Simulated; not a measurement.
A plane-wave DFT run (scalar-relativistic PAW potentials unless the input names others): input and command.

```yaml
crystal:
  lattice:
    - [6.332931732, 0.1246517416, 0.1246517416]
    - [0.1246517416, 6.332931732, -0.1246517416]
    - [0.1246517416, -0.1246517416, 6.332931732]
  atoms:
    - { symbol: Na, position: [0.0148962593, -0.0148962593, -0.0148962593] }
    - { symbol: Ba, position: [-0.0087715961, 0.5066433984, 0.4994812648] }
    - { symbol: Ba, position: [0.5005187352, 0.0087715961, 0.5066433984] }
    - { symbol: Ba, position: [0.4933566016, 0.4994812648, 0.0087715961] }
basis:
  ecutwfc: 420
kpoints:
  mp_grid: { grid: [0, 6, 6] }
hamiltonian:
  xc: pbesol
scf:
  occupations: { method: gaussian, width: 0.1 }
  max_iter: 60
output:
  forces: true
  eigenvalues: true
  stress: true
```

```bash
dft run input.yaml --threads 1 --pin off --max-ram 1331MiB --backend cpu --events-out ev --progress --plain --runs-dir out
```

Problem. Will this input run?

Solution. The program refuses it, because of a mesh with a zero (kpoints.mp_grid.grid: [6, 6, 6] → [0, 6, 6]). With the sound run's settings it is accepted.

Abridged log:
```
Error: invalid value for `kpoints.mp_grid.grid`: each dimension must be in 1..=255
```